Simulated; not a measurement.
CdSiP2 (chalcopyrite)

```yaml
crystal:
  lattice:
    - [-2.84718, 2.84718, 5.24082]
    - [2.84718, -2.84718, 5.24082]
    - [2.84718, 2.84718, -5.24082]
  atoms:
    - { symbol: Cd, position: [0.75000, 0.25000, 0.50000] }
    - { symbol: Cd, position: [0.00000, 0.00000, 0.00000] }
    - { symbol: Si, position: [0.25000, 0.75000, 0.50000] }
    - { symbol: Si, position: [0.50000, 0.50000, 0.00000] }
    - { symbol: P, position: [0.17117, 0.12500, 0.54617] }
    - { symbol: P, position: [0.57883, 0.62500, 0.45383] }
    - { symbol: P, position: [0.37500, 0.82883, 0.95383] }
    - { symbol: P, position: [0.87500, 0.42117, 0.04617] }
```

The slice is a (001) plane (indices of the conventional cell) through the point (0.750, 0.250, 0.500) (fractional), spanned by u = [101] and v = [011] in vectors of this cell: u (5.69 Å) and v (5.69 Å, at 90° to u). It covers one period; positions are fractions (u, v).

Calculation: r2SCAN (plane waves to 500 eV, PAW, scalar-relativistic). k mesh 8×8×8. Inside the PAW spheres the values are not all-electron values, and peaks at nuclei hang on which shells count as valence. CdSiP2 was relaxed with its symmetry unable to fall. Relaxed CdSiP2 has the space group of a phase filed in the COD or a table of measured cells, and wasn't matched to it further.

Three fields on this plane, each scaled to ten steps between its own extremes (0 low, 9 high; the total valence density on a logarithmic scale, the potential cut 8 eV below its top; x marks points blanked near nuclei; v = 0 in the bottom row):

Map A
```
|xxxxx00000000000000000000000xxxx|
|xxxxx00000000000000000000000xxxx|
|xxxxx00000000000000000000000xxxx|
|xxxx0000111111000001111111100xxx|
|x0000111112111111111112211110000|
|00001112222221111112222222110000|
|00001122333322111222233332210000|
|00001123343322222233334433211000|
|00001223444333334444444443211000|
|00001223444445566766544433221000|
|0000112334456789x998754333211000|
|0000112234578xxxxxxx864322211000|
|000011223468xxxxxxxxx75322111000|
|000001123469xxxxxxxxx85321110000|
|000001122479xxxxxxxxx96321110000|
|00000111246xxxxxxxxxxx6421110000|
|000001112369xxxxxxxxx97422110000|
|000001112358xxxxxxxxx96432110000|
|000011122357xxxxxxxxx86432211000|
|0000112223468xxxxxxx875432211000|
|0000112333457899x987654433211000|
|00001223344456676655444443221000|
|00001123444444444333334443221000|
|00001123344333322222233433211000|
|00000122333322221112233332211000|
|00000112222222111111222222111000|
|x0000111122111111111112111110000|
|xxxx0011111111000001111110000xxx|
|xxxxx00000000000000000000000xxxx|
|xxxxx00000000000000000000000xxxx|
|xxxxx00000000000000000000000xxxx|
|xxxxxx000000000000000000000xxxxx|
```

Map B
```
|xxxxx21222222110000000001110xxxx|
|xxxxx22344433211000000000111xxxx|
|xxxxx23456654321100000001111xxxx|
|xxxx2345777764321000000112222xxx|
|x0112356899875421000000123333222|
|11112357899986432100001234554321|
|11112346899986532100012356765432|
|11011235688876532100123568887542|
|10001123567776532111124689997642|
|10000012345565542211235789997642|
|1000000122345544x222345789987532|
|1000000011234xxxxxxx456778876432|
|000000000112xxxxxxxxx55666654321|
|000000000112xxxxxxxxx45555443211|
|000000111122xxxxxxxxx44333322110|
|00011122222xxxxxxxxxxx2222211100|
|001122333344xxxxxxxxx22111100000|
|011234455554xxxxxxxxx21100000000|
|012345666655xxxxxxxxx21100000000|
|1234678877654xxxxxxx432110000000|
|1235789987543222x445543221000000|
|12467999875321122455655432100000|
|12467999864211112356777653211000|
|12457888653210012356788865321101|
|12345676532100012356899986432111|
|11234554321000012346899987532111|
|x2223333210000001245789986532110|
|xxxx2222110000001234677775432xxx|
|xxxxx11110000000112345665432xxxx|
|xxxxx11100000000011233444322xxxx|
|xxxxx01110000000001122222212xxxx|
|xxxxxx111111100000001111111xxxxx|
```

Map C
```
|xxxxx32122211000000000011123xxxx|
|xxxxx31223332100000000011123xxxx|
|xxxxx22245554210000000112212xxxx|
|xxxx2224567653210000011232222xxx|
|x3322235787764310000012344322233|
|22212356888775421000123566532212|
|11122467888876532111234677654221|
|11123467788887654323345678875422|
|11112356678888865444566788886532|
|10011234568899986666778888877532|
|0000112346799998x678898888776531|
|0000001235789xxxxxxx999887765421|
|000000013468xxxxxxxxx99876543210|
|000000012467xxxxxxxxx99865432100|
|000000013466xxxxxxxxx88653211000|
|00000012456xxxxxxxxxxx6542100000|
|000011235688xxxxxxxxx66431000000|
|000123456899xxxxxxxxx76421000000|
|001234567899xxxxxxxxx86431000000|
|0124567788999xxxxxxx987532100000|
|0135677888898876x899997643211000|
|12357788888776666899988654321100|
|12356888876654445688888766532111|
|12245788765433234567888877643211|
|11224567764321112356788887642211|
|22122356653210001245778886532122|
|x3322234432100000134677875322233|
|xxxx2222321100000123567654222xxx|
|xxxxx21221100000001245554222xxxx|
|xxxxx32111000000000123332213xxxx|
|xxxxx32111000000000011222123xxxx|
|xxxxxx211110000000000011112xxxxx|
```

Task: Assign the maps to these fields: density of the lowest conduction band (whole band as if filled, smooth part); density of the highest valence band (whole band, smooth part); electron localisation function (ELF).

Result: A is the density of the lowest conduction band (whole band as if filled, smooth part); B is the density of the highest valence band (whole band, smooth part); C is the electron localisation function (ELF).
